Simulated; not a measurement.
Unnamed-code input:

Unnamed-code input:
```yaml
crystal:
  lattice:
    - [7.715659294, 0.0, 0.0]
    - [-3.857829647, 6.6819569556, 0.0]
    - [0.0, 0.0, 3.8445878148]
  atoms:
    - { symbol: Sc, position: [0.2360134763, 0.0, 0.5] }
    - { symbol: Sc, position: [0.7639865237, 0.7639865237, 0.5] }
    - { symbol: Sc, position: [0.0, 0.2360134763, 0.5] }
    - { symbol: Sc, position: [0.6098421642, 0.0, 0.0] }
    - { symbol: Sc, position: [0.3901578358, 0.3901578358, 0.0] }
    - { symbol: Sc, position: [0.0, 0.6098421642, 0.0] }
    - { symbol: Fe, position: [0.0, 0.0, 0.0] }
    - { symbol: Te, position: [0.3333333333, 0.6666666667, 0.5] }
    - { symbol: Te, position: [0.6666666667, 0.3333333333, 0.5] }
kpoints:
  mp_grid: { grid: [6, 6, 11] }
  band_path:
    path:
      - [[0.0, 0.0, 0.0], [0.5, 0.0, 0.0], [0.3333333333, 0.3333333333, 0.0], [0.0, 0.0, 0.0], [0.0, 0.0, 0.5], [0.5, 0.0, 0.5], [0.3333333333, 0.3333333333, 0.5], [0.0, 0.0, 0.5]]  # Γ-M-K-Γ-A-L-H-A
      - [[0.5, 0.0, 0.5], [0.5, 0.0, 0.0]]  # L-M
      - [[0.3333333333, 0.3333333333, 0.5], [0.3333333333, 0.3333333333, 0.0]]  # H-K
    npoints: 12
hamiltonian:
  xc: r2scan
  pseudopotentials: { kind: paw }
magnetization: { spin_polarized: true }
scf:
  n_extra_bands: 20
  convergence: { dr2_threshold: 0.0000000001 }
  occupations: { method: gaussian, width: 0.05 }
checkpoint: { write: metal.run }
output:
  forces: true
  stress: true
  eigenvalues: true
  cutoff_correction: 700 eV
  dos:
    e_range: [-15.0, 12.0]
    de: 0.05
    nscf_kmesh: { grid: [10, 10, 16] }
    projected: { site_lists: { cell: [Fe, Sc, Te] } }
```

Output (shortened):

```
Pseudopotentials: kind: paw
Pseudopotential: Sc, paw, valence charge 11
Pseudopotential: Fe, paw, valence charge 16
Pseudopotential: Te, paw, valence charge 16
Functional definition: r2SCAN
Crystal: 9 atoms, lattice volume = 198.210 Å³
Basis set: ecut = 500 eV, 5001 PW (Γ), exchange–correlation on 240×240×120 points (64 copies of the dense FFT grid, shifted against one another)
Bands: 77, of which v1, the nominal top of the filled ones, is band 57 counted from 1 (56 counted from 0)
Symmetry: 12 space group operations
Space group: P-62m (ITA 189), of the structure as read, at distance tolerance 5.8e-5 Å
k-points: 42 of 396 (time reversal used)
PAW frozen core: Sc, regenerated for the run's functional
PAW frozen core: Fe, regenerated for the run's functional
PAW frozen core: Te, regenerated for the run's functional
Initial density: superposition of atomic densities (chi_scale 0.1, normalization cell, long waves kept (reshape's long-wave potential 0.07 eV rms))
Initial wavefunctions: pseudopotential atomic-orbital guess
Eigensolver: davidson
Functional: x = r2scan, c = r2scan; τ floored in thin density (d = 2e-4 eV/Å³)
SCF iter   1: F=—  HF=-31331.210150 eV  |F-HF|=—  |Δ(HF+E_count)|=         —  Δρ=4.48e-2 (↑3.85e-2 ↓4.48e-2)  dr2=7.08e1  dr2_τ=1.00e-1  dr2_m=8.61e-2  M=2.164 μB ∫|m|=2.998 μB  β_m=1.00  ethr=3.10e-3  ⟨swp⟩=5.4  Hψ=22823  notcnv=0  defer=31
Mixer restart at iter 1: flushing history
all-band conjugate gradients solve this SCF's bands
preconditioner: auto → Kerker (q_TF=auto, 2.488 Å⁻¹)
spin=Collinear: Kerker preconditioning applied to the charge; magnetization (m = ρ↑ − ρ↓) channel mixes plain (no charge-response kernel on spin).
SCF iter   2: F=—  HF=-31330.021478 eV  |F-HF|=—  |Δ(HF+E_count)|=    1.19e0  Δρ=2.58e-2 (↑2.43e-2 ↓2.58e-2)  dr2=4.09e1  dr2_τ=1.02e-2  dr2_m=1.13e-2  M=2.312 μB ∫|m|=3.321 μB  β_m=1.00  ethr=3.10e-3  ⟨swp⟩=3.0  Hψ=13219  notcnv=0  defer=1065  κ⁻¹=1.0e0(r=1)
SCF iter   3: F=—  HF=-31325.576736 eV  |F-HF|=—  |Δ(HF+E_count)|=    4.44e0  Δρ=1.49e-2 (↑1.49e-2 ↓1.41e-2)  dr2=8.65e0  dr2_τ=2.31e-2  dr2_m=5.89e-3  M=2.859 μB ∫|m|=4.068 μB  β_m=1.00  ethr=3.10e-3  ⟨swp⟩=3.1  Hψ=10417  notcnv=0  defer=1141  κ⁻¹=5.1e-2(r=2)…
SCF iter   4: F=—  HF=-31323.071664 eV  |F-HF|=—  |Δ(HF+E_count)|=    2.51e0  Δρ=1.43e-2 (↑1.06e-2 ↓1.43e-2)  dr2=1.20e0  dr2_τ=7.68e-3  dr2_m=3.75e-2  M=2.716 μB ∫|m|=4.352 μB  β_m=0.87  ethr=3.10e-3  ⟨swp⟩=3.7  Hψ=10184  notcnv=0  defer=1089  κ⁻¹=5.1e-3(r=3)…
SCF iter   5: F=—  HF=-31324.769381 eV  |F-HF|=—  |Δ(HF+E_count)|=    1.70e0  Δρ=5.51e-3 (↑4.48e-3 ↓5.51e-3)  dr2=3.39e-1  dr2_τ=1.15e-3  dr2_m=5.79e-3  M=2.492 μB ∫|m|=4.052 μB  β_m=1.00  ethr=1.05e-3  ⟨swp⟩=3.5  Hψ=11821  notcnv=0  defer=1067  κ⁻¹=3.3e-3(r=4)
SCF iter   6: F=—  HF=-31325.003118 eV  |F-HF|=—  |Δ(HF+E_count)|=   2.34e-1  Δρ=4.27e-3 (↑3.11e-3 ↓4.27e-3)  dr2=1.95e-1  dr2_τ=5.24e-4  dr2_m=2.60e-3  M=2.358 μB ∫|m|=3.949 μB  β_m=1.00  ethr=2.97e-4  ⟨swp⟩=3.9  Hψ=10919  notcnv=0  defer=1073  κ⁻¹=9.4e-4(r=5)
SCF iter   7: F=—  HF=-31325.057665 eV  |F-HF|=—  |Δ(HF+E_count)|=         —  Δρ=6.16e-3 (↑6.13e-3 ↓6.16e-3)  dr2=8.39e-2  dr2_τ=9.36e-4  dr2_m=5.58e-2  M=2.401 μB ∫|m|=4.126 μB  β_m=1.00  ethr=1.71e-4  ⟨swp⟩=2.6  Hψ=8854  notcnv=0  defer=1088
Mixer restart at iter 7: flushing history
SCF iter   8: F=—  HF=-31325.032688 eV  |F-HF|=—  |Δ(HF+E_count)|=   2.50e-2  Δρ=2.69e-3 (↑2.64e-3 ↓2.69e-3)  dr2=5.76e-2  dr2_τ=2.82e-4  dr2_m=4.42e-3  M=2.326 μB ∫|m|=4.178 μB  β_m=1.00  ethr=7.36e-5  ⟨swp⟩=2.2  Hψ=12222  notcnv=0  defer=1089  κ⁻¹=1.0e0(r=1)…
SCF iter  29: F=-31325.074584 eV  HF=-31325.074584 eV  |F-HF|=3.64e-12  |Δ(HF+E_count)|=  1.09e-11  Δρ=2.71e-8 (↑1.74e-8 ↓2.71e-8)  dr2=3.35e-12  dr2_τ=3.42e-14  dr2_m=2.88e-13  M=2.004 μB ∫|m|=4.184 μB  ethr=1.00e-12  ⟨swp⟩=11.9  Hψ=34045  notcnv=0
SCF 1 converged in 29 iterations: F = -31325.074584 eV  dr2 = 3.35e-12
Stability not checked (another_mixer)
NSCF: frozen V_eff on 111 k-points
NSCF: frozen V_eff on 126 k-points
SCF converged after 29 iterations
Magnetization: 2.0043 μB (58.0021 up, 55.9979 down)
Absolute magnetization: 4.1977 μB (∫|ρ↑−ρ↓|, with the PAW one-centre terms)
Spin contamination: 1.0644 ħ² per cell (⟨S²⟩ above its minimum at these occupations)
Per-site moments (μB) at R_I (Å): [(-0.13776149772069354, 1.0922493170457046), (-0.13776149772069396, 1.0922493170457046), (-0.1377614977206936, 1.0922493170457046), (0.06581264332772076, 1.2417590344205351), (0.06581264332772081, 1.2417590344205351), (0.06581264332772109, 1.241759034420535), (2.3839881882737237, 1.0922493170457046), (-0.001663049507329694, 1.245014017581548), (-0.0016630495073299192, 1.245014017581548)]
Free energy (F): -31325.074584 eV
Harris-Foulkes:  -31325.074584 eV  (|F-HF|=3.64e-12)
Internal energy: -31325.062506 eV  (E = F + TS)
E sigma→0 (E₀):  -31325.068545 eV
Entropy (-TS):   -0.012078 eV (-1.342 meV/atom)
Estimated correction to a cutoff of 700 eV: -0.020640 eV
Fermi energy:    11.961599 eV
--- Per-component energies (eV) ---
  E_band       = -1749.656241
  E_kinetic    = 2285.134321
  E_local      = -9974.591731  (includes V_loc(G=0)·N_el)
  E_nonlocal   = 94.769576
  E_hartree    = 4426.192360
  E_xc         = -949.803530
  E_vxc        = -1248.133926  (∫ρ·V_xc dr)
  E_paw        = -16540.094327  (= ΣΔE_a)
  E_vpaw       = -1841.074023  (= ΣTr[D̂ρ^β])
  E_aug_tail   = 0.000207  (compensation charges beyond the density's cutoff)
  E_vtau       = 81.854695  (kinetic-family band-sum trace: ∫τ·v_τ [+ j·A + Jᵃ·Aᵃ] dr)
  E_ewald      = -10665.518666
  E_core_change = -1.150715  (= ΣΔE_core)
  E_smearing   = -0.012078  (= −TS)
  E_closure    =  0.000000  (closes the sum)
  Σ components = -31325.074584   (vs F -31325.074584, Δ=0.00e0)
  [band-id]    e_kinetic+e_local+e_nonlocal+2·e_hartree+e_vxc+e_vpaw+e_augmentation_tail+e_vtau = -1749.656161   (vs E_band -1749.656241, Δ=7.95e-5)
--- Forces (eV/Å), atoms counted from 1 ---
  atom   1  Sc     0.00048115     0.00000000     0.00000000
  atom   2  Sc    -0.00024057    -0.00041669     0.00000000
  atom   3  Sc    -0.00024057     0.00041669     0.00000000
  atom   4  Sc     0.00009002     0.00000000     0.00000000
  atom   5  Sc    -0.00004501    -0.00007796     0.00000000
  atom   6  Sc    -0.00004501     0.00007796     0.00000000
  atom   7  Fe     0.00000000     0.00000000     0.00000000
  atom   8  Te     0.00000000     0.00000000     0.00000000
  atom   9  Te     0.00000000     0.00000000     0.00000000
  max |Σ_I F_I| component: 8.79e-17 eV/Å
--- Stress (GPa, compression-positive) ---
        0.002326       0.000000       0.000000
        0.000000       0.002326       0.000000
        0.000000       0.000000       0.002012
  P = ⅓ Tr σ = 0.0022 GPa (0.022 kbar)
  The stress holds the Pulay correction. Without it, at fixed plane waves, as pw.x and ABINIT print it: P = -0.0778 GPa
  The stress includes an estimate of the error left by incomplete SCF convergence (largest component  0.0000 GPa …
--- Band table (eV; the first three rows and the last of 84) ---
  k-point 0 ↑: bands = ["-80.0001", "-44.7825", "-44.7825", "-44.5457", "-40.1717", "-40.1693", "-40.1693", "-39.4303", "-39.4077", "-39.4077", "-26.8012", "-26.8012", "-26.8002", "-26.8002", "-26.7831", "-26.7831", "-26.7826", "-26.7826", "-26.7771", "-26.7768", "-17.9146", "-17.8803", "-17.8794", "-17.8794", "-17.8695", "-17.8695", "-17.7158", "-17.7158", "-17.7089", "-17.2244", "-17.1613", "-17.1613", "-17.0656", "-17.0319", "-17.0319", "-17.0176", "-17.0038", "-17.0038", "-1.5505", "-1.0082", "6.0045", "6.0045", "7.1766", "7.1766", "7.3862", "8.5301", "8.9029", "8.9029", "9.1097", "9.1786", "9.1786", "9.5863", "10.1658", "10.1658", "10.6453", "12.0140", "12.0140", "12.7775", "12.7959", "12.7959", "12.8437", "12.8605", "12.8605", "13.2575", "13.2575", "13.5211", "13.5211", "13.5336", "13.6615", "14.2020", "14.2020", "14.4071", "14.5975", "14.5975", "14.6740", "14.6886", "15.0214"]
  k-point 1 ↑: bands = ["-80.0001", "-44.7824", "-44.7824", "-44.5459", "-40.1714", "-40.1691", "-40.1691", "-39.4300", "-39.4076", "-39.4076", "-26.8011", "-26.8011", "-26.8002", "-26.8002", "-26.7832", "-26.7832", "-26.7828", "-26.7828", "-26.7765", "-26.7762", "-17.9130", "-17.8842", "-17.8796", "-17.8796", "-17.8742", "-17.8742", "-17.7148", "-17.7148", "-17.7080", "-17.2243", "-17.1605", "-17.1605", "-17.0662", "-17.0323", "-17.0323", "-17.0218", "-17.0059", "-17.0059", "-1.4966", "-0.9758", "6.0702", "6.0702", "7.2040", "7.2040", "7.4562", "8.5114", "8.8372", "8.9064", "8.9064", "9.0902", "9.1584", "9.1584", "10.2696", "10.2696", "10.8376", "11.9311", "11.9311", "12.5600", "12.5600", "12.7014", "12.9150", "12.9150", "12.9770", "13.2267", "13.2267", "13.4507", "13.6187", "13.6874", "13.6874", "14.2161", "14.2161", "14.3424", "14.6088", "14.6088", "14.6624", "15.0654", "15.1125"]
  k-point 2 ↑: bands = ["-80.0001", "-44.7823", "-44.7823", "-44.5465", "-40.1706", "-40.1685", "-40.1685", "-39.4291", "-39.4073", "-39.4073", "-26.8011", "-26.8011", "-26.8002", "-26.8002", "-26.7835", "-26.7835", "-26.7833", "-26.7833", "-26.7748", "-26.7745", "-17.9089", "-17.8944", "-17.8896", "-17.8896", "-17.8773", "-17.8773", "-17.7122", "-17.7122", "-17.7056", "-17.2240", "-17.1582", "-17.1582", "-17.0678", "-17.0335", "-17.0335", "-17.0331", "-17.0115", "-17.0115", "-1.3446", "-0.8854", "6.2537", "6.2537", "7.2811", "7.2811", "7.5226", "8.0727", "8.1931", "8.7880", "8.9149", "8.9149", "9.1175", "9.1175", "10.5502", "10.5502", "11.0129", "11.7444", "11.7444", "12.2150", "12.2150", "12.5185", "12.7297", "12.7297", "12.9881", "13.3098", "13.3098", "13.4159", "13.5049", "13.9405", "13.9405", "14.2806", "14.2806", "14.5149", "14.6430", "14.6430", "14.7727", "14.8430", "15.1059"]
  k-point 41 ↓: bands = ["-76.5061", "-41.3534", "-41.1930", "-41.1930", "-40.0947", "-40.0947", "-40.0943", "-39.5830", "-39.5655", "-39.5655", "-26.8006", "-26.8002", "-26.8002", "-26.7997", "-26.7844", "-26.7840", "-26.7840", "-26.7837", "-26.7691", "-26.7691", "-17.8388", "-17.8388", "-17.8203", "-17.7939", "-17.7939", "-17.7742", "-17.6927", "-17.6637", "-17.6637", "-17.4290", "-17.3028", "-17.3028", "-17.2199", "-17.2074", "-17.2074", "-17.1977", "-17.1959", "-17.1959", "-0.6584", "-0.6584", "6.0948", "6.0948", "6.6833", "7.3187", "7.3187", "7.8334", "8.8837", "10.0328", "10.5097", "10.5097", "10.7374", "10.7374", "10.8387", "11.1481", "11.1481", "11.7015", "11.8016", "12.2566", "12.2566", "12.6101", "12.6101", "12.7472", "13.4145", "13.4145", "13.9856", "13.9856", "14.1494", "14.3983", "14.3983", "14.5846", "14.6707", "14.6707", "14.7861", "14.8261", "14.8261", "14.9161", "14.9267"]
  band table: 77 of 77 bands, residual norms ≤ 1.0e-3 eV
```

Cost: very roughly 40 core-minutes on shared cores.

The workflow started from a Materials Project entry (that database holds measured and hypothetical structures alike); the Crystallography Open Database copy checked does not list it. Whether it is the stable phase at ambient conditions was not checked. The cell was relaxed with r²SCAN under the symmetry of its start; its stability against distortions is not shown here. The run started spin-polarised, from site moments left out of the input above. Spin order of the final state: ferrimagnetic, the only order run, not a proven ground state. Other orbital occupations within this spin state were not tried. No Hubbard U is applied. For itinerant 3d metals, meta-GGAs of the SCAN family and hybrids are commonly reported to give too large moments. Spin–orbit coupling is left out wherever it is not named.

Potentials: the later of the program's two PAW sets.

The unnamed code is a plane-wave DFT program.
